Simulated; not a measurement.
## LaInAu: vacancy hop by nudged elastic band

input.yaml:

```yaml
crystal:
  lattice:
    - [7.79089861, 3.5e-07, 0.0]
    - [-3.895449, 6.74711629, 0.0]
    - [0.0, 0.0, 8.701366]
  atoms:
    - { symbol: Au, position: [0.00047195, 0.00155808, 0.25425156] }
    - { symbol: In, position: [0.24354662, -0.00017483, 0.00122577] }
    - { symbol: In, position: [0.75646803, 0.75681883, -0.00293401] }
    - { symbol: In, position: [0.00246214, 0.24375247, 0.0006435] }
    - { symbol: Au, position: [0.33027227, 0.66155078, -0.00039419] }
    - { symbol: Au, position: [0.66546442, 0.33306773, 0.00158386] }
    - { symbol: La, position: [0.41779382, 0.41511615, 0.25306335] }
    - { symbol: La, position: [0.00115165, 0.58362291, 0.24593334] }
    - { symbol: Au, position: [0.00715202, 0.00465282, 0.74867089] }
    - { symbol: In, position: [0.24293291, -0.00601906, 0.49706937] }
    - { symbol: In, position: [0.75590215, 0.75157886, 0.50184368] }
    - { symbol: In, position: [0.00462329, 0.24305296, 0.50258776] }
    - { symbol: Au, position: [0.33138535, 0.66632183, 0.50249806] }
    - { symbol: Au, position: [0.66564108, 0.32967079, 0.50008665] }
    - { symbol: La, position: [0.58772101, 0.00099639, 0.74921703] }
    - { symbol: La, position: [0.41835241, 0.41620394, 0.75158055] }
    - { symbol: La, position: [0.00401322, 0.58462742, 0.75235484] }
kpoints:
  mp_grid: { grid: [2, 2, 2] }
magnetization:
  spin_polarized: false
scf:
  occupations: { method: cold, width: 0.15 }
hamiltonian:
  pseudopotentials: { kind: paw }
  xc: pbe
basis:
  ecutwfc: 420
neb:
  images: 3
  relax_end_points: true
  climbing: true
  f_tol: 0.1
  max_iterations: 40
  order_check: false
  final_atoms:
    - { symbol: Au, position: [0.00047195, 0.00155808, 0.25425156] }
    - { symbol: In, position: [0.24354662, -0.00017483, 0.00122577] }
    - { symbol: In, position: [0.75646803, 0.75681883, -0.00293401] }
    - { symbol: In, position: [0.00246214, 0.24375247, 0.0006435] }
    - { symbol: Au, position: [0.33027227, 0.66155078, -0.00039419] }
    - { symbol: Au, position: [0.66546442, 0.33306773, 0.00158386] }
    - { symbol: La, position: [0.41779382, 0.41511615, 0.25306335] }
    - { symbol: La, position: [-0.41606993, 0.00143059, 0.25128824] }
    - { symbol: Au, position: [0.00715202, 0.00465282, 0.74867089] }
    - { symbol: In, position: [0.24293291, -0.00601906, 0.49706937] }
    - { symbol: In, position: [0.75590215, 0.75157886, 0.50184368] }
    - { symbol: In, position: [0.00462329, 0.24305296, 0.50258776] }
    - { symbol: Au, position: [0.33138535, 0.66632183, 0.50249806] }
    - { symbol: Au, position: [0.66564108, 0.32967079, 0.50008665] }
    - { symbol: La, position: [0.58772101, 0.00099639, 0.74921703] }
    - { symbol: La, position: [0.41835241, 0.41620394, 0.75158055] }
    - { symbol: La, position: [0.00401322, 0.58462742, 0.75235484] }
```

Run with:

```bash
dft run input.yaml --threads 4 --pin off --max-ram 8192MiB --backend cpu --events-out ev --progress --plain --runs-dir out
```

Origin of the cell: a database entry, scaled a little.

The cell is 1×1×2 cells of LaInAu with one La taken out; atom 8 (La) hops into the empty site, 4.05 Å away before the end points are relaxed. All atoms were shaken by about 0.02 Å first.

Output (shortened):

```
Warning: neb: disabling space-group detection — the band's intermediate images generally break the endpoint symmetry, so no spatial operation reduces the k-mesh or symmetrises the density, ex […]
Pseudopotentials: kind: paw
Pseudopotential: Au, paw, valence charge 19, recommended cutoff 420 eV (normal), Au.paw
Pseudopotential: In, paw, valence charge 13, recommended cutoff 420 eV (normal), In.paw
Pseudopotential: La, paw, valence charge 11, recommended cutoff 420 eV (normal), La.paw
Functional definition: PBE
  exchange = pbe_x(kappa = kappa, mu = beta*pi^2/3)
  correlation = pbe_c(beta = beta)
parallel-image band execution: 3 concurrent image workers
NEB image 0
Crystal: 17 atoms, lattice volume = 457.397 Å³
Basis set: ecut = 420 eV, 8963 PW (Γ), exchange–correlation on 108×108×120 points (8 copies of the dense FFT grid, shifted against one another)
[… 9 lines left out …]
Initial density: superposition of atomic densities (neutral atoms: chi_scale 0, normalization atom), corrected by the library's trained network
Functional: x = pbe(κ = 0.804, μ = 0.219515), c = pbe(β = 0.066725)
SCF iter   1: F=—  HF=-143744.148370 eV  Δρ=2.91e-3  dr2=1.47e-1
SCF iter   2: F=—  HF=-143744.133419 eV  S|Δr|=    0.00e0  Δρ=1.64e-3  dr2=1.59e-2  defer=16
SCF iter   3: F=—  HF=-143744.132398 eV  S|Δr|=    0.00e0  Δρ=1.04e-3  dr2=9.44e-3  defer=16
[… 3 lines left out …]
SCF iter   7: F=—  HF=-143744.131014 eV  S|Δr|=    0.00e0  Δρ=1.01e-5  dr2=7.12e-7  defer=2
SCF iter   8: F=—  HF=-143744.131014 eV  S|Δr|=    0.00e0  Δρ=5.47e-6  dr2=1.71e-7  defer=2
SCF iter   9: F=-143744.131014 eV  HF=-143744.131014 eV  S|Δr|=    0.00e0  Δρ=1.75e-6  dr2=1.89e-8
NEB iter   1: max|band force component| = 2.774e0 eV/Å  barrier→ = 3.8727 eV  barrier← = 3.8726 eV  Δτ_max = 0.2000 Å  (51 SCF iters)
NEB iter   2: max|band force component| = 1.230e0 eV/Å  barrier→ = 2.1640 eV  barrier← = 2.1639 eV  Δτ_max = 0.1035 Å  (32 SCF iters)
NEB iter   3: max|band force component| = 2.715e-1 eV/Å  barrier→ = 1.7660 eV  barrier← = 1.7659 eV  CI = image 2  Δτ_max = 0.1378 Å  (27 SCF iters)
NEB iter   4: max|band force component| = 1.968e-1 eV/Å  barrier→ = 1.6642 eV  barrier← = 1.6641 eV  CI = image 2  Δτ_max = 0.1144 Å  (27 SCF iters)
NEB iter   5: max|band force component| = 1.553e-1 eV/Å  barrier→ = 1.6190 eV  barrier← = 1.6189 eV  CI = image 2  Δτ_max = 0.1064 Å  (27 SCF iters)
NEB iter   6: max|band force component| = 8.838e-2 eV/Å  barrier→ = 1.5876 eV  barrier← = 1.5875 eV  CI = image 2  Δτ_max = 0.0826 Å  (26 SCF iters)
NEB iter   7: max|band force component| = 1.283e-1 eV/Å  barrier→ = 1.5761 eV  barrier← = 1.5760 eV  CI = image 2  Δτ_max = 0.0466 Å  (9 SCF iters)
NEB iter   8: max|band force component| = 2.979e-2 eV/Å  barrier→ = 1.5735 eV  barrier← = 1.5734 eV  CI = image 2  Δτ_max = 0.0000 Å  (24 SCF iters)
--- NEB band (5 images, 8 band iterations, 223 SCF iterations, 52 more in tests of the images' electronic states and relaxations of end points) ---
  forward barrier  = 1.573497 eV
  backward barrier = 1.573395 eV
  lagrangian_above_aufbau_ev (what the smearing adds, to first order; not taken off the barriers): saddle image -0.005420 eV, end points -0.004877 and -0.004048 eV
  climbing image's point = of an order that was not read
  energies are F+E_penalty+E_count in eV, relative to image 0
  image     s (Å)  Δ vs image 0  max|band force component| (eV/Å)
      0    0.0000      0.000000                                 —
      1    1.2325      0.784728                          2.979e-2
  *   2    2.4648      1.573497                          1.641e-2
      3    3.6794      0.841263                          1.734e-2
      4    4.8940      0.000101                                 —
```

The converged band:

```csv
image,path over all atoms (Å),ΔF (eV),La x,y,z (Å)
0,0.00,0.000,-2.26,3.91,2.18
1,1.23,0.785,-2.58,3.14,2.18
2,2.46,1.573,-2.99,2.04,2.18
3,3.68,0.841,-3.14,0.92,2.18
4,4.89,0.000,-3.25,-0.01,2.18
```

Highest image (2), forces in eV/Å:

```xyz
17
Lattice="7.791 0.000 0.000 -3.895 6.747 0.000 0.000 0.000 8.701" Properties=species:S:1:pos:R:3:forces:R:3 pbc="T T T" image=2
Au   -0.343    0.110    2.181    0.011    0.001    0.000
In    2.170   -0.043    0.529   -0.006    0.000   -0.012
In    3.031    5.001    0.127   -0.005    0.011   -0.002
In   -0.858    1.620   -0.160   -0.005   -0.009    0.008
Au   -0.022    4.557   -0.005    0.005   -0.005    0.002
Au    3.869    2.241   -0.519    0.005    0.001    0.015
La    1.282    2.955    2.181   -0.010    0.012    0.000
La   -2.986    2.038    2.181   -0.004   -0.004    0.000
Au    0.108   -0.126    6.532    0.004    0.015    0.000
In    2.170   -0.043    3.834   -0.006    0.000    0.012
In    3.031    5.001    4.236   -0.005    0.011    0.002
In   -0.858    1.620    4.523   -0.005   -0.009   -0.008
Au   -0.022    4.557    4.368    0.005   -0.005   -0.002
Au    3.869    2.241    4.882    0.005    0.001   -0.015
La    4.739   -0.146    6.532    0.005   -0.010    0.000
La    1.508    2.749    6.532   -0.004   -0.016    0.000
La   -2.155    4.096    6.532    0.011    0.005    0.000
```

Barrier of this path: 1.57 eV forwards, 1.57 eV backwards, after 8 band iterations.

Caveats: no moments, though an odd count or open d shells may carry them; no spin-orbit coupling, though heavy elements are present; the k mesh is coarse if the cell is a metal; a small cell with a neutral vacancy and no spin, whose shape can make like sites unlike; the cell is held at a rescaled volume, and strain moves barriers; the hop was drawn among near neighbours and need not be the easiest path; few images and a loose tolerance, and neither the top nor the ends were tested for their order.

The run took 5.7 min on 4 threads of Intel(R) Xeon(R) Platinum 8488C (Sapphire Rapids), on a shared host, peak memory 3 GiB, from the program's own first density.
